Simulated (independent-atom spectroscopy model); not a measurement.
Model calculation of the angle-resolved photoelectron peak ratio of a uniform film on a substrate, with effective attenuation lengths from TPP-2M inelastic mean free paths (nominal band gaps) corrected for elastic scattering by the single-scattering albedo, Dirac-Hartree-Slater cross sections, magic-angle geometry in the dipole approximation. Angles are from the surface normal. Film Au (17.88 g/cm³) on Si (2.33 g/cm³), photon energy 5414.7 eV, peaks Au 3d5/2 (film) and Si 1s (substrate).

Attenuation lengths: 2.53 nm for the film peak in the film, 2.79 nm for the substrate peak in the film and 6.42 nm in the substrate.

Task: The model is R = R∞·[1 − exp(−d/(L_f cos θ))]/exp(−d/(L_s cos θ)), with L_f and L_s the lengths of the film and substrate peaks in the film, and R∞ = 2.242 the ratio of the two bulk signals. How thick is the film?

```csv
emission angle (°),film/substrate ratio
0,2.34
10,2.39
20,2.55
30,2.85
40,3.41
45,3.84
50,4.46
55,5.37
```

Result: d = 1.9 nm. At normal emission 1 − exp(−d/L_f) = 0.528 and exp(−d/L_s) = 0.506, which gives R ≈ 2.34.
